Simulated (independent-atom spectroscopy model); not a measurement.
Simulated survey. Each area is atoms × Dirac-Hartree-Slater cross section × dipole angular factor (unpolarised light) × TPP-2M mean free path, with flat transmission and tabulated elemental binding energies, so there are no chemical shifts. The TPP-2M gap parameter is set to 0, which shortens the paths if the solid is an insulator. Listed are full shells bound by more than 14 eV, with kinetic energy above 150 eV and area above 1 % of the strongest (a doublet is listed only if both partners pass the cuts on binding and kinetic energy, and then whole if its stronger partner passes 1 %); Auger lines and the 2s levels of N, O and F are left out, and shallow levels are bands in real solids. Conditions: photon energy 1486.7 eV, 54.7° between source and analyser; density 2.001 g/cm³.

Question: Every element of the compound shows at least one peak. Which elements are present, and in what ratio?

```tsv
binding energy (eV)	relative intensity
18.0	12.4
32.6	13.6
58.7	7.9
200.0	91.8
202.0	47.0
270.0	100.0
453.8	65.6
460.2	33.7
560.9	38.8
```

In this model the signal per atom, relative to the largest, is 0.381 for the peak at 270.0, 1.00 for the peak at 453.8.

Answer: TiCl₄. Assignments: 18.0 Cl 3s, 32.6 Ti 3p, 58.7 Ti 3s, 200.0 Cl 2p3/2, 202.0 Cl 2p1/2, 270.0 Cl 2s, 453.8 Ti 2p3/2, 460.2 Ti 2p1/2, 560.9 Ti 2s. Intensity over signal per atom gives Cl 100.0/0.381 ≈ 260, Ti 65.6/1.00 ≈ 66, in the ratio 4 : 1.
